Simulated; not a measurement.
A geometry of ScF3 away from equilibrium: step 18 of the relaxation of a relaxed ScF3 cell displaced along its unstable phonon at q = Γ (411i cm⁻¹), largest move 0.15 Å. Calculation: PBEsol (plane waves to 420 eV, PAW, scalar-relativistic). Γ-centred k-mesh 7×7×7 on the run's cell (coarser than for final values), Fermi–Dirac smearing 0.05 eV.

```xyz
4
Lattice="-2.0129 2.0129 2.9228 2.0129 -2.0129 2.9228 2.0129 2.0129 -2.9228" Properties=species:S:1:pos:R:3:forces:R:3 pbc="T T T" free_energy=-4518.556 pressure_GPa=4.5
F      0.0000     2.0129     3.3430    0.0000    0.0000    0.0004
F      0.0000     0.0000     1.9292    0.0000    0.0000    0.0331
F      0.0000     2.0129     0.4202    0.0000    0.0000    0.0004
Sc     0.0000     0.0000     0.1008    0.0000    0.0000   -0.0340
```

Positions in Å, forces in eV/Å, free energy of the cell in eV (comparable only within this code, potentials and settings). Largest force: 0.03 eV/Å, on F2, Sc4 (atoms numbered as listed); the geometry lies 0.22 eV/atom above the end of its relaxation.

No spin polarisation in the result. Without a van der Waals term the distances between weakly bound units are poorly fixed.

The run could not lose the symmetry of its start: the end is stationary, and may be a saddle point rather than a minimum.

The end of the path is a generated cell of ScF3: the first start was made by placing the elements on the sites of a structure type, and the end was not matched to a known phase here, so it may be hypothetical.
